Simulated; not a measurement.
**MgO in P4₂/mnm**

Space group P4₂/mnm (No. 136); a = b = 5.5104 Å, c = 3.2762 Å, α = β = γ = 90.00°

```tsv
atom	site	symmetry	x	y	z
Mg	4g	m.2m	0.1795	0.1795	0.5000
O	4f	m.2m	0.3166	0.3166	0.0000
```

Problem. Do the factor-group analysis of the Γ-point phonons.

Solution. Point group 4/mmm, 8 atoms in the primitive cell, 24 modes. Γ = 2A1g + 2A2g + 2B1g + 2B2g + 2Eg + 2A2u + 2B1u + 4Eu. Acoustic: A2u + Eu. IR active: A2u + 3Eu. Raman active: 2A1g + 2B1g + 2B2g + 2Eg. Silent: 2A2g + 2B1u. (Labels as in phonopy's character tables, standard setting.)

Problem. Can this crystal be polar, piezoelectric or chiral, and how many independent tensor components has it?

Solution. 
- Point group: 4/mmm
- Centre of inversion: yes
- Chiral (Sohncke) group: no
- Spontaneous polarisation: forbidden
- Dielectric tensor: 2 independent; non-zero ε11, ε22, ε33
- Piezoelectric tensor: all zero
- Elastic tensor: 6 independent; non-zero C11, C12, C13, C22, C23, C33, C44, C55, C66

(Cartesian frame: a along x, b in the xy plane; Voigt indices.)

The structure was relaxed: PBEsol, not spin-polarised, no dispersion term. These elements were put into this structure type; it need not be a real phase. (spglib and pymatgen; tolerance 0.01 Å.)
